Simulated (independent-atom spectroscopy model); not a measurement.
Model calculation of the specular X-ray reflectivity by Parratt recursion with Névot-Croce roughness and Henke factors; no beam divergence or background; θ is the grazing angle of incidence, not 2θ. Photon energy 8047.8 eV (λ = 1.5406 Å).

Question: A film of Be lies on MgO (density 3.58 g/cm³, roughness 0.64 nm). What thickness, density and surface roughness give this curve?

(θ (°), log₁₀ R): (0.100, 0.00), (0.150, 0.00), (0.200, -0.01), (0.250, -0.02), (0.300, -1.03), (0.350, -1.94), (0.400, -2.65), (0.450, -2.89), (0.500, -2.80), (0.550, -2.74), (0.600, -2.74), (0.650, -2.79), (0.700, -2.88), (0.750, -3.00), (0.800, -3.15), (0.850, -3.34), (0.900, -3.58), (0.950, -3.88), (1.000, -4.27), (1.050, -4.88), (1.100, -6.28), (1.150, -5.40), (1.200, -4.84), (1.250, -4.59), (1.300, -4.46), (1.350, -4.41), (1.400, -4.42), (1.450, -4.46), (1.500, -4.55), (1.550, -4.67), (1.600, -4.82), (1.650, -5.02), (1.700, -5.25), (1.750, -5.50), (1.800, -5.70), (1.850, -5.75), (1.900, -5.66), (1.950, -5.56), (2.000, -5.48), (2.050, -5.44), (2.100, -5.43), (2.150, -5.45), (2.200, -5.49), (2.250, -5.56), (2.300, -5.65), (2.350, -5.74), (2.400, -5.84), (2.450, -5.94), (2.500, -6.01), (2.550, -6.05), (2.600, -6.08), (2.650, -6.08), (2.700, -6.09), (2.750, -6.09), (2.800, -6.11), (2.850, -6.13), (2.900, -6.16), (2.950, -6.20), (3.000, -6.25), (3.050, -6.29)

Answer: The curve was made with thickness 6.05 nm, density 1.67 g/cm³ and roughness 0.14 nm. In a fit the fringe spacing fixes the thickness, the fringe contrast the density (the film is lighter than the substrate, whose critical angle can dominate), and the decay at high angle the roughness. Three successive clear minima on this grid, from 0.45° to 1.85°, give λ/(2Δsin θ) ≈ 6.3 nm without a refraction correction.
